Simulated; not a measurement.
Input and command of a plane-wave DFT calculation:

```yaml
crystal:
  lattice:
    - [1.7674631004, -4.5327893408, 0.0]
    - [1.7674631004, 4.5327893408, 0.0]
    - [0.0, 0.0, 5.040842858]
  atoms:
    - { symbol: Ga, position: [0.6953281624, 0.3046718376, 0.75] }
    - { symbol: Ga, position: [0.3046718376, 0.6953281624, 0.25] }
    - { symbol: Al, position: [0.0, 0.0, 0.5] }
    - { symbol: Al, position: [0.0, 0.0, 0.0] }
    - { symbol: Si, position: [0.4010078919, 0.5989921081, 0.75] }
    - { symbol: Si, position: [0.5989921081, 0.4010078919, 0.25] }
basis:
  ecutwfc: 420
kpoints:
  mp_grid: { grid: [6, 6, 4] }
hamiltonian:
  xc: pbesol
scf:
  occupations: { method: gaussian, width: 0.1 }
output:
  forces: true
  stress: true
  eigenvalues: true
```

```bash
dft run input.yaml --threads 1 --pin off --max-ram 2560MiB --backend cpu --events-out ev --progress --plain --runs-dir out
```

Processor: Arm Neoverse V2, 1 thread, on a host shared with other jobs.

Problem. How long does it run, and how much memory does it take?

Solution. About 4.7 s on 1 thread of Arm Neoverse V2, on a shared host, peak memory 0.38 GiB. It solves 26 bands at 39 k points (the mesh reduced by symmetry) with about 1591 plane waves, in 7 SCF iterations.
